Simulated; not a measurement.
Data:

MgS:
```
MgS
1.0
    0.00000     2.59073     2.59073
    2.59073     0.00000     2.59073
    2.59073     2.59073     0.00000
Mg S
1 1
Direct
  0.00000   0.00000   0.00000
  0.50000   0.50000   0.50000
```

This is the PBEsol-relaxed structure.

Q: All from PBEsol in a plane-wave PAW code, unless another level is named. Estimate the Hill bulk and shear moduli.

A: 78.2 and 54.8 GPa.

Q: Next, the vibrational entropy at 300 K?

A: 25.6 J/(K·mol of atoms).

Q: Next, the highest zone-centre frequency (without LO–TO term)?

A: 243 cm⁻¹.

Q: What about the zero-point energy?

A: 41.8 meV/atom.

Space group Fm-3m (rock salt). The PBEsol relaxation kept the symmetry of its start; phonons on a q-mesh show no instability.

Potentials: the earlier of the program's two PAW sets. The files were generated under PBE; for other functionals the program regenerates the frozen cores, and for LDA and PBEsol the local potential too.
